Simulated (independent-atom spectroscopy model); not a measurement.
Simulated: specular X-ray reflectivity by Parratt recursion with Névot-Croce roughness and Henke factors; no beam divergence or background; θ is the grazing angle of incidence, not 2θ. Photon energy 8047.8 eV (λ = 1.5406 Å).

Q: A film of Si lies on SrTiO₃ (density 5.12 g/cm³, roughness 0.63 nm). What thickness, density and surface roughness give this curve?

```tsv
θ (°)	log₁₀ R
0.1	-0.01
0.15	-0.02
0.2	-0.03
0.25	-0.06
0.3	-0.23
0.35	-1.38
0.4	-1.58
0.45	-1.71
0.5	-1.91
0.55	-2.20
0.6	-2.59
0.65	-3.16
0.7	-3.93
0.75	-3.79
0.8	-3.45
0.85	-3.33
0.9	-3.36
0.95	-3.49
1	-3.72
1.05	-4.07
1.1	-4.56
1.15	-4.98
1.2	-4.81
1.25	-4.59
1.3	-4.51
1.35	-4.54
1.4	-4.67
1.45	-4.89
1.5	-5.19
1.55	-5.54
1.6	-5.76
1.65	-5.71
1.7	-5.62
1.75	-5.60
1.8	-5.65
1.85	-5.78
1.9	-5.98
1.95	-6.21
2	-6.45
2.05	-6.60
```

A: The curve was made with thickness 9.78 nm, density 2.1 g/cm³ and roughness 0.86 nm. In a fit the fringe spacing fixes the thickness, the fringe contrast the density (the film is lighter than the substrate, whose critical angle can dominate), and the decay at high angle the roughness. Three successive clear minima on this grid, from 0.7° to 1.6°, give λ/(2Δsin θ) ≈ 9.8 nm without a refraction correction.
